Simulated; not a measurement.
Input file of a DFT run on CmRh2 with the program:

```yaml
crystal:
  lattice:
    - [4.2894899502, 0.0, 0.0]
    - [-2.1447449751, 3.7148072662, 0.0]
    - [0.0, 0.0, 3.838748338]
  atoms:
    - { symbol: Cm, position: [0.0, 0.0, 0.0], spin: 7.42 }
    - { symbol: Rh, position: [0.3333333333, 0.6666666667, 0.5] }
    - { symbol: Rh, position: [0.6666666667, 0.3333333333, 0.5] }
basis:
  ecutwfc: 420
  ecutrho_ratio: 4
kpoints:
  mp_grid: { grid: [6, 6, 4] }
hamiltonian:
  xc: pbe
scf:
  occupations: { method: gaussian, width: 0.05 }
output:
  forces: true
  stress: true
  eigenvalues: true
  populations: true
magnetization:
  spin_polarized: true
relax:
  f_tol: 0.01
  max_steps: 40
  cell: { stress_tol: 0.1, fix: [volume] }
```

The structure was built from a prototype; whether the compound forms in it isn't claimed.

Question: Before reading the output: what should come out?

Answer: Energy lowered by 0.5 meV/atom, pressure 0.1 GPa, gap on the mesh zero (metallic), site spin moments Cm 6.73; Rh -0.38 μB (PBE, scalar-relativistic).

Output, machine lines left out:

```
Pseudopotentials: kind: paw
Pseudopotential: Cm, paw, valence charge 18, recommended cutoff 420 eV (normal), Cm.paw
Pseudopotential: Rh, paw, valence charge 17, recommended cutoff 420 eV (normal), Rh.paw
Crystal: 3 atoms, lattice volume = 61.169 Å³
Basis set: ecut = 420 eV, 1195 PW (Γ), exchange–correlation on 60×60×54 points (8 copies of the dense FFT grid, shifted against one another)
Bands: 36, of which v1, the nominal top of the filled ones, is band 26 counted from 1 (25 counted from 0)
Symmetry: 24 space group operations
Space group: P6/mmm (ITA 191), of the structure as read, at distance tolerance 3.9e-5 Å
Magnetic group: BNS 191.233 (UNI 1463), of the structure as read, at distance tolerance 3.9e-5 Å
k-points: 21 of 144
Initial density: superposition of atomic densities (chi_scale 0.1, normalization cell, long waves kept (reshape's long-wave potential 0.00 eV rms))
Starting moments: Σ|m| = 7.42 μB on 1 of 3 sites
Initial wavefunctions: pseudopotential atomic-orbital guess
Functional: x = pbe(κ = 0.804, μ = 0.21951), c = pbe(β = 0.06672)
```

SCF trace (energy estimate counted from the last row; the run made several SCF loops, for ionic steps, more bands or searches for a lower state, numbered loop.iteration):
```tsv
iteration	ΔE (eV)	density residual (eV)	M (μB)
1.1	-4.897	3.93e1	7.121
1.2	-0.243	3.01e0	6.547
1.3	0.127	8.57e-2	6.487
1.4	0.015	8.72e-2	6.357
1.5	0.007	1.62e-2	6.269
1.6	2.0e-03	1.33e-3	6.109
1.7	2.2e-03	7.95e-4	6.108
1.8	1.8e-03	1.45e-4	6.106
1.9	1.5e-03	8.27e-5	6.104
1.10	1.5e-03	3.84e-6	6.104
1.11	-0.456	2.41e-3	7.851
1.12	-0.060	1.75e-3	6.565
1.13	-0.005	3.42e-4	6.252
…	…	…	…
3.11	0.000	1.03e-9	6.152
3.12	0.000	2.11e-10	6.152
3.13	0.000	1.04e-10	6.152
3.14	0.000	8.16e-11	6.152
```

```
SCF converged after 14 iterations
Magnetization: 6.1523 μB (29.0762 up, 22.9238 down)
Absolute magnetization: 7.7875 μB (∫|ρ↑−ρ↓|, with the PAW one-centre terms)
Per-site moments (μB) at R_I (Å): [(6.73472, 1.29190), (-0.38199, 1.02538), (-0.38199, 1.02538)]
Free energy (F): -29001.248551 eV
E sigma→0 (E₀):  -29001.246516 eV
Entropy (-TS):   -0.004069 eV (-1.356 meV/atom)
Fermi energy:    16.911612 eV
--- Forces (eV/Å), atoms counted from 1 ---
  atom   1  Cm     0.00000000     0.00000000     0.00000000
  atom   2  Rh     0.00000000     0.00000000     0.00000000
  atom   3  Rh     0.00000000     0.00000000     0.00000000
--- Stress (GPa, compression-positive) ---
        0.125954       0.000000       0.000000
        0.000000       0.125954       0.000000
        0.000000       0.000000       0.063319
  P = ⅓ Tr σ = 0.1051 GPa (1.051 kbar)
--- Band table (eV; the first three rows and the last of 42) ---
  k-point 0 ↑: bands = ["-60.9280", "-60.7780", "-34.1598", "-29.1499", "-29.1499", "-28.6059", "-28.5974", "-28.5974", "-28.4689", "-4.0713", "-4.0713", "-3.9396", "10.8110", "13.0853", "13.8474", "13.8474", "14.0562", "14.0562", "14.3303", "14.7261", "14.7333", "14.7333", "14.7464", "15.5996", "15.5996", "15.6037", "15.6037", "16.1337", "16.1337", "16.4880", "18.5674", "18.5674", "19.2889", "22.6181", "22.6181", "23.3153"]
  k-point 1 ↑: bands = ["-60.9279", "-60.7779", "-34.1571", "-29.1496", "-29.1496", "-28.6081", "-28.5971", "-28.5971", "-28.4717", "-4.1304", "-4.0567", "-4.0567", "11.7700", "13.4999", "13.7425", "13.7425", "14.0165", "14.0165", "14.4679", "14.6380", "14.6670", "14.6670", "14.7486", "15.0672", "15.0672", "15.1363", "15.1363", "16.5339", "16.5339", "16.7780", "19.0079", "19.9914", "19.9914", "21.6829", "22.2476", "22.2476"]
  k-point 2 ↑: bands = ["-60.9278", "-60.7778", "-34.1543", "-29.1493", "-29.1493", "-28.6103", "-28.5969", "-28.5969", "-28.4745", "-4.3119", "-4.0421", "-4.0421", "13.0695", "13.6037", "13.6037", "13.9612", "13.9612", "14.2949", "14.4414", "14.5332", "14.5332", "14.5866", "14.7508", "14.7626", "14.7626", "14.9784", "14.9784", "16.7199", "16.7199", "16.8637", "17.1630", "21.7040", "21.7040", "21.9831", "21.9831", "23.2151"]
  k-point 20 ↓: bands = ["-61.1554", "-61.1554", "-30.4161", "-29.4964", "-29.1577", "-29.1577", "-28.9220", "-28.9220", "-28.8131", "-1.6542", "-1.4758", "-1.4758", "12.8227", "13.0300", "13.7517", "13.7517", "14.9120", "14.9120", "16.0700", "16.0700", "16.3574", "16.3574", "16.6432", "18.1439", "18.3528", "18.3528", "18.4206", "18.5774", "18.7884", "18.7884", "18.8037", "19.1979", "19.1979", "20.2148", "23.4522", "25.4956"]
--- Relaxed structure (2 steps of the walk, 2 accepted, 1 SCFs on fresh bases) ---
  F+E_penalty+E_count = -29001.24855058 eV   max|allowed force component| = 7.093e-17 eV/Å   (the final SCF, on the basis selected at the relaxed cell)
  cell:  # Å, volume = 61.1690 Å³
    - [4.30548, 0.0, 0.0]
    - [-2.15274, 3.72866, 0.0]
    - [0.0, 0.0, 3.81028]
  atoms:
    - { symbol: Cm, position: [0.00000, 0.00000, 0.0] }
    - { symbol: Rh, position: [0.33333, 0.66667, 0.50000] }
    - { symbol: Rh, position: [0.66667, 0.33333, 0.50000] }
--- Löwdin populations: 3 sites ---
  site symbol       q [e]    m [muB]
     0     Cm     18.0088     7.0174
     1     Rh     16.9269    -0.4382
     2     Rh     16.9269    -0.4382
```

It took of the order of 50 core-seconds on a shared host.

Without a U the 5f levels of Cm lie too near the Fermi level, so their share of the states there, and what hangs on it, is overstated. The equation of state at this level isn't smooth, a sign that the magnetic state shifts with volume and isn't converged in the mesh. For elements this heavy, spin–orbit coupling would shift levels and gaps; it isn't included here. Site moments are of spin, integrated over atomic spheres. The moments were started parallel, and the real magnetic order may be another. The k-mesh is coarse, so small energy differences aren't converged.
